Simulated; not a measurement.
C4H:
```
C4H
1.0
    2.50463     0.00000     0.00000
   -1.25231     2.16907     0.00000
    0.00000     0.00000    44.00000
C H
8 2
Direct
  0.00000   0.00000   0.42359
  0.33333   0.66667   0.43476
  0.33333   0.66667   0.47043
  0.00000   0.00000   0.48227
  0.00000   0.00000   0.51773
  0.33333   0.66667   0.52957
  0.33333   0.66667   0.56524
  0.00000   0.00000   0.57641
  0.00000   0.00000   0.39857
  0.00000   0.00000   0.60143
```
Free-standing layer in the xy plane with vacuum along z and no interaction between images.

Relaxed with r²SCAN+D4. Independent particles, no excitons; A = (ω/c) L ε₂ for a thin sheet at normal incidence, 0.1 eV broadening.

Q: Tabulate the absorbance from r²SCAN+D4 (plane waves, PAW).

A: 

```tsv
E (eV)	A xx (%)
0.2	0.0
0.4	0.0
0.6	0.0
0.8	0.0
1.0	0.0
1.2	0.0
1.4	0.0
1.6	0.0
1.8	0.0
2.0	0.0
2.2	0.0
2.4	0.0
2.6	0.0
2.8	0.0
3.0	0.0
3.2	0.0
3.4	0.0
3.6	0.0
3.8	0.0
4.0	0.0
4.2	0.0
4.4	0.0
4.6	0.1
4.8	0.3
5.0	0.4
5.2	0.5
5.4	0.6
5.6	0.7
5.8	0.9
6.0	0.9
6.2	1.0
6.4	1.0
6.6	1.1
6.8	1.2
7.0	1.7
7.2	1.8
7.4	2.2
7.6	3.0
7.8	4.6
8.0	4.8
```

Space group P-6m2 (lonsdaleite (0001) sheet of 4 bilayers). The layer was typed in or built on a layer type; whether it exists free-standing was not checked. Symmetry was held in the r²SCAN+D4 relaxation; whether a distortion lowers the energy is not shown.

Potentials: the later of the program's two PAW sets.
